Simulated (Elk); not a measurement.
Core-level binding energy of Tl in LaTl

```yaml
crystal:
  lattice:
    - [0.00000, 3.93600, 3.93600]
    - [3.93600, 0.00000, 3.93600]
    - [3.93600, 3.93600, 0.00000]
  atoms:
    - { symbol: La, position: [0.00000, 0.00000, 0.00000] }
    - { symbol: La, position: [0.50000, 0.50000, 0.50000] }
    - { symbol: Tl, position: [0.25000, 0.25000, 0.25000] }
    - { symbol: Tl, position: [0.75000, 0.75000, 0.75000] }
```

The cell is entry 1523872 of the Crystallography Open Database, unrelaxed.

Computed with Elk 11.2.3 (with local patches); functional PBEsol, scalar-relativistic. Settings: a Γ-centred 6×6×6 k mesh, Fermi–Dirac smearing of 0.082 eV, R·Kmax = 7, lmax = 8, sphere radii La 3.05, Tl 3.05 bohr, no spin polarisation. Methods: all-electron APW+lo with Dirac cores.

Spin–orbit coupling is left out of the bands (the Dirac cores keep it), which matters for the heavy atoms. Elk's basis wasn't converged run by run.

Part or all of an electron is taken from a core state of atom 3 (Tl) and put into the lowest empty bands, so the cell stays neutral. The hole repeats at 5.6 Å and is shared by both spins, which makes its energy higher than that of a spin-polarised hole, most of all for deep s shells.

| hole | ground-state level below the Fermi level (eV) | ΔE per electron (eV) | level below the new Fermi level (eV) | valence charge drawn into the sphere (e) |
| --- | --- | --- | --- | --- |
| 0.50 in 2p3/2 | 12524.67 | 12584.32 | 12645.50 | ? |
| 1.00 in 2p3/2 | 12524.67 | 12644.95 | 12767.16 | ? |

(1) Give the missing entry: row "0.50 in 2p3/2", column "valence charge drawn into the sphere (e)".

(2) Give the missing entry: row "1.00 in 2p3/2", column "valence charge drawn into the sphere (e)".

(3) Which two entries should agree by Slater's transition-state argument, and do they?

Results:

(1) 0.404.

(2) 0.807.

(3) The level at half a hole and the energy of the whole hole: 12645.50 against 12644.95 eV, a difference of 0.55 eV. The whole hole costs 120.3 eV more than the depth of the ground-state level.

Run times: 3 timed runs behind this (inputs of 4 atoms) took 18 to 21 s of wall time each, on one thread of Arm Neoverse V2. Launch command: `OMP_NUM_THREADS=1 elk`. The hosts were shared, so the times are rough.
